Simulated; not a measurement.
An input:

Input:
```yaml
crystal:
  lattice:
    - [3.1979587835, 0.0, 0.0]
    - [-1.5989793918, 2.7695135468, 0.0]
    - [0.0, 0.0, 7.9743817345]
  atoms:
    - { symbol: B, position: [0.3333333333, 0.6666666667, 0.25] }
    - { symbol: P, position: [0.6666666667, 0.3333333333, 0.25] }
    - { symbol: P, position: [0.3333333333, 0.6666666667, 0.75] }
    - { symbol: B, position: [0.6666666667, 0.3333333333, 0.75] }
kpoints:
  mp_grid: { grid: [10, 10, 4] }
hamiltonian:
  xc: r2scan
  dispersion: d4
  pseudopotentials: { paw: { folder: ./paw }, kind: paw }
scf:
  occupations: { method: gaussian, width: 0.01 }
relax:
  f_tol: 0.002
  max_steps: 60
  cell: { stress_tol: 0.015 }
output: { eigenvalues: true }
```

Task: How many symmetry operations and irreducible k-points will the run report?

Result: 24 operations, 42 of 400 k-points.

Task: With a cutoff of 500 eV, how many plane waves at Γ?

Result: 1811.

It took about 19 core-seconds (a rough figure) on shared server cores.

Space group P6_3/mmc. The start of the workflow was typed in or built on a structure type; neither database checked (COD, Materials Project) lists it. It is not the phase usual at ambient conditions (space group No. 216). The r²SCAN+D4 relaxation kept the symmetry of its start; whether a distortion lowers the energy is not shown.

Potentials: the earlier of the program's two PAW sets. The files were generated under PBE; for other functionals the program regenerates the frozen cores, and for LDA and PBEsol the local potential too.

The program is a plane-wave DFT code.
